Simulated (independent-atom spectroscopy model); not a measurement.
## X-ray reflectivity of CoSi₂ / SiO₂

Model calculation of the specular X-ray reflectivity by Parratt recursion with Névot-Croce roughness and Henke factors; no beam divergence or background; θ is the grazing angle of incidence, not 2θ. Photon energy 8047.8 eV; layers from the top.

```csv
layer,density (g/cm³),thickness (nm),roughness of its top (nm)
CoSi₂,4.27,2.29,0.76
SiO₂,2.2,substrate,0.64
```

(θ (°), log₁₀ R): (0.100, -0.02), (0.150, -0.04), (0.200, -0.07), (0.250, -0.88), (0.300, -1.30), (0.350, -1.57), (0.400, -1.79), (0.450, -1.97), (0.500, -2.13), (0.550, -2.27), (0.600, -2.41), (0.650, -2.54), (0.700, -2.67), (0.750, -2.80), (0.800, -2.93), (0.850, -3.05), (0.900, -3.18), (0.950, -3.31), (1.000, -3.44), (1.050, -3.58), (1.100, -3.72), (1.150, -3.86), (1.200, -4.01), (1.250, -4.16), (1.300, -4.32), (1.350, -4.48), (1.400, -4.65), (1.450, -4.83), (1.500, -5.02), (1.550, -5.22), (1.600, -5.44), (1.650, -5.67), (1.700, -5.92), (1.750, -6.20), (1.800, -6.52), (1.850, -6.90), (1.900, -7.36), (1.950, -7.95), (2.000, -8.22), (2.050, -7.91)

The reflectivity stays below one half from 0.25° on. Away from its ends the grid shows 1 minimum deeper than 0.02 in log₁₀ R, and log₁₀ R is -7.9 at 2.05°.
